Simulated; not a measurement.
Consider the following.

Relaxed TiPbO₃ (cubic perovskite):

```
CELL_PARAMETERS angstrom
      3.96644     0.00000     0.00000
      0.00000     3.96644     0.00000
      0.00000     0.00000     3.96644
ATOMIC_POSITIONS crystal
  Pb 0.00000 0.00000 0.00000
  Ti 0.50000 0.50000 0.50000
  O  0.00000 0.50000 0.50000
  O  0.50000 0.50000 0.00000
  O  0.50000 0.00000 0.50000
```

The atoms are displaced by Q × the pattern below (from a DFPT mode at Γ, largest move 1; Q in Å), at fixed cell. It is one choice among 3 degenerate patterns.

| atom | x | y | z |
|---|---|---|---|
| Pb1 | 0.000 | 0.000 | -0.087 |
| Ti2 | 0.000 | 0.000 | -0.532 |
| O3 | 0.000 | 0.000 | 0.861 |
| O4 | 0.000 | 0.000 | 1.000 |
| O5 | 0.000 | 0.000 | 0.861 |

Computed with PBE (plane waves to 420 eV, PAW, scalar-relativistic). k mesh 8×8×8 (Γ-centred), fixed occupations. Spin-orbit coupling is left out, though Pb is heavy. This is a high-temperature form of TiPbO3. TiPbO3 is run without spin polarisation. TiPbO3 was relaxed with its symmetry unable to fall. ΔE is measured from the undisplaced structure.

The scan covers Q from -0.176 to 0.176 Å in 13 points.

Is the energy the same for equal positive and negative displacements?

Even: the same for both signs.

Which space group does the distorted structure have?

P4mm (No. 99), lowered from Pm-3m.

Is this a single well or a double well?

A double well: the undisplaced structure is a maximum between two minima.

By a smooth curve through the points, how far does the most displaced atom move to reach the deepest minimum?

0.093 Å from zero.

By a smooth curve, how deep is the well, measured from the undisplaced structure?

15.3 meV/cell, cell held fixed.

(For displaced atoms, the force is minus the slope of the energy, and its curvature is a force constant, which sets phonon frequencies.)
